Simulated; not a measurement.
BaTiO3: excitons and shallow donors from band masses and screening

Method: DFT LDA, scalar-relativistic, plane waves, PAW.

Plane waves to 420 eV, a k mesh through Γ of 6×6×6 on the computed 5-atom cell and Gaussian smearing (0.02 eV); no spin polarisation.

Relaxed cell: R3m, a = 5.576 Å, b = 5.576 Å, c = 6.842 Å, α = 90.00°, β = 90.00°, γ = 120.00°, 5 atoms in the primitive cell. Whether it is the stable form of this composition wasn't checked.

The calculation gives a Kohn–Sham gap of 2.16 eV, an electron mass of 0.765 mₑ and a hole mass of 1.4 mₑ (harmonic means over x, y, z and over the bands degenerate at each edge), and ε∞ = 6.57 (independent particles, mean of the diagonal). Masses and screening differ among the axes, which the isotropic model averages.

**Question.** Estimate the binding energy and radius of a Wannier–Mott exciton and of a shallow donor, and say whether the hydrogenic model can hold.

**Answer.** The reduced mass is μ = mₙmₕ/(mₙ + mₕ) = 0.494 mₑ, with mₙ and mₕ the band masses. With E_b = 13.606 eV × μ/ε² and a = 0.529 Å × ε/μ (μ in mₑ) the exciton has E_b = 156 meV and a = 7.0 Å. For a donor μ is the electron mass: 241 meV and 4.5 Å. The radius isn't large against the shortest lattice vector (3.95 Å), so the continuum picture is doubtful and the numbers are only a scale. In a polar crystal the ions screen too, so a state bound more weakly than an optical phonon feels the larger static constant, which lowers the energy and widens the orbit. The other way, the small Kohn–Sham gap and the missing local fields make ε∞ too large and the masses tend to be too light, which underbinds. The edges lie at different points of the zone, so the exciton is indirect.

Spin-orbit coupling is left out, which matters for the bands of heavy elements.


Cost: 4 runs of about 7.4 core-minutes in all, on Intel Xeon Processor @ 2.50GHz (Skylake/Cascade Lake) (shared hosts).